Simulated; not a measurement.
All numbers below come from an electronic-structure code, DFT PBE, scalar-relativistic, plane waves, PAW. Settings: cutoff 420 eV, Γ-centred meshes spaced at most about 0.3 Å⁻¹, and about 0.25 Å⁻¹ or finer for metals (2π included), Gaussian smearing. No spin polarisation in the final relaxations.

These are static total energies at zero pressure. All come from trial cells, and lower structures may exist.

Problem. Order these relaxed structures of TePtSe by energy, lowest first, with the energy over the lowest of them.
A. Space group P3m1 (No. 156), trigonal, a = 3.953 Å, c = 5.237 Å. Around Te lie 3 Pt at 2.67 Å; Pt is surrounded by 3 Se at 2.61 Å and 3 Te at 2.67 Å; around Se lie 3 Pt at 2.61 Å.
B. Space group P4/nmm (No. 129), tetragonal, a = 4.002 Å, c = 8.741 Å. Te has 1 Pt at 2.59 Å and 4 Te at 2.96 Å; Pt is surrounded by 1 Se at 2.47 Å, 1 Te at 2.59 Å and 4 Se at 2.84 Å; around Se lie 1 Pt at 2.47 Å and 4 Pt at 2.84 Å.
C. Space group P-6m2 (No. 187), hexagonal, a = 4.437 Å, c = 3.867 Å. Te has 6 Pt at 3.21 Å and 6 Se at 3.21 Å; around Pt lie 3 Se at 2.56 Å and 6 Te at 3.21 Å; Se is surrounded by 3 Pt at 2.56 Å and 6 Te at 3.21 Å.
D. Space group P4/nmm (No. 129), tetragonal, a = 3.881 Å, c = 9.162 Å. Around Te lie 4 Pt at 2.80 Å and 4 Se at 3.02 Å; Pt has 4 Pt at 2.74 Å and 4 Te at 2.80 Å; Se has 4 Te at 3.02 Å.

Solution. A (0 meV/atom), B (331 meV/atom), D (466 meV/atom), C (658 meV/atom). Forms: A P3m1; B P4/nmm; D P4/nmm; C P-6m2. Counting Se or Te atoms around Pt (for each partner element, those within 1.25 times its shortest distance or 1.15 times the sum of covalent radii, where it is the nearest in units of that sum or under 1.3; a plus sign parts groups by distance over the sum of covalent radii): A has Pt 6; B has Pt 2+4; D has Pt 4; C has Pt 3+6. B holds Te–Te nets (shortest 2.96 Å) (bonds between like non-metal atoms; other contacts aren't counted).

Weakly bound directions are ill-defined at this level, which has no dispersion term (P3m1, P4/nmm at 23.0 Å³/atom), and this can change margins and order among such cells. Spin–orbit coupling, which can matter for Pt and Te, is left out. Cells relaxed within their symmetry can be saddle points. The P3m1 cell of TePtSe came from shaking the P-6m2 one. Some structure types and database cells were kept out of the candidates from the start, so a known form may be missing.

Time and hardware: 4 of the runs behind this (PBE cell relaxation; inputs of 3 to 6 atoms) took 57 s to 2.4 min of wall time each, on one thread of Intel Xeon 6975P-C (Granite Rapids). Launch command: `dft run input.yaml --threads 1 --pin off --max-ram 2560MiB --backend cpu --events-out ev --progress --plain --runs-dir out`. The hosts were shared, and the program was a development build.
